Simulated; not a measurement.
CaClF:
Space group P4/nmm, origin choice 1 (No. 129); a = b = 3.9074 Å, c = 6.9575 Å, α = β = γ = 90.00°

```tsv
atom	site	symmetry	x	y	z
Ca	2c	4mm	0.5000	0.0000	0.1931
Cl	2c	4mm	0.0000	0.5000	0.3542
F	2a	-4m2	0.0000	0.0000	0.0000
```

Relaxed at zero pressure with PBE in a plane-wave PAW code.

### Question
The volume is lowered by 9 % and shape and atoms relax at that volume. What pressure results, and how do the axes share the change?

### Answer
6.0 GPa; a -2.3 %, b -2.3 %, c -4.6 %; the energy rises by 27 meV/atom.

### Question
The gap sampled on the k-mesh is 5.66 eV before. And after?

### Answer
5.57 eV.

### Question
Give the new structure.

### Answer

Space group P4/nmm, origin choice 1 (No. 129); a = 3.817 Å, b = 3.817 Å, c = 6.636 Å, α = 90.00°, β = 90.00°, γ = 90.00°

| atom | site | symmetry | x | y | z |
|---|---|---|---|---|---|
| Ca | 2c | 4mm | 0.5000 | 0.0000 | 0.2002 |
| Cl | 2c | 4mm | 0.0000 | 0.5000 | 0.3596 |
| F | 2a | -4m2 | 0.0000 | 0.0000 | 0.0000 |

The phase is kept; no other phase was compared at this pressure.

The workflow started from an entry of the Crystallography Open Database (COD). Whether it is the stable phase at ambient conditions was not checked. The cell was relaxed with PBE under the symmetry of its start; its stability against distortions is not shown here.

Potentials: the later of the program's two PAW sets.
